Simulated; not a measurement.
CoAs3:
```yaml
crystal:
  lattice:
    - [-4.13268, 4.13268, 4.13268]
    - [4.13268, -4.13268, 4.13268]
    - [4.13268, 4.13268, -4.13268]
  atoms:
    - { symbol: Co, position: [0.50000, 0.00000, 0.00000] }
    - { symbol: Co, position: [0.00000, 0.50000, 0.00000] }
    - { symbol: Co, position: [0.50000, 0.50000, 0.50000] }
    - { symbol: Co, position: [0.00000, 0.00000, 0.50000] }
    - { symbol: As, position: [0.49308, 0.34134, 0.15173] }
    - { symbol: As, position: [0.50692, 0.65866, 0.84827] }
    - { symbol: As, position: [0.18961, 0.34134, 0.84827] }
    - { symbol: As, position: [0.81039, 0.65866, 0.15173] }
    - { symbol: As, position: [0.15173, 0.49308, 0.34134] }
    - { symbol: As, position: [0.84827, 0.50692, 0.65866] }
    - { symbol: As, position: [0.84827, 0.18961, 0.34134] }
    - { symbol: As, position: [0.15173, 0.81039, 0.65866] }
    - { symbol: As, position: [0.34134, 0.15173, 0.49308] }
    - { symbol: As, position: [0.65866, 0.84827, 0.50692] }
    - { symbol: As, position: [0.34134, 0.84827, 0.18961] }
    - { symbol: As, position: [0.65866, 0.15173, 0.81039] }
```

This is the PBE-relaxed structure.

### Question
All from PBE in a plane-wave PAW code, unless another level is named. Give the electronic character.

### Answer
no gap, with almost no states at the Fermi level (zero-gap or semimetallic).

### Question
Next, the formation energy from the elements (no fitted shifts)?

### Answer
-0.30 eV/atom.

Space group Im-3. The workflow started from a Materials Project entry (that database holds measured and hypothetical structures alike); the Crystallography Open Database files this formula in space group No. 204, but the cells were not matched. Its standing as an ambient phase is unchecked. Symmetry was held in the PBE relaxation; whether a distortion lowers the energy is not shown. The run is not spin-polarised. The references are the lowest solids computed at this level, not always the standard phases. Scalar-relativistic: spin–orbit coupling is off unless named, which matters more the heavier the elements.

Potentials: the earlier of the program's two PAW sets.
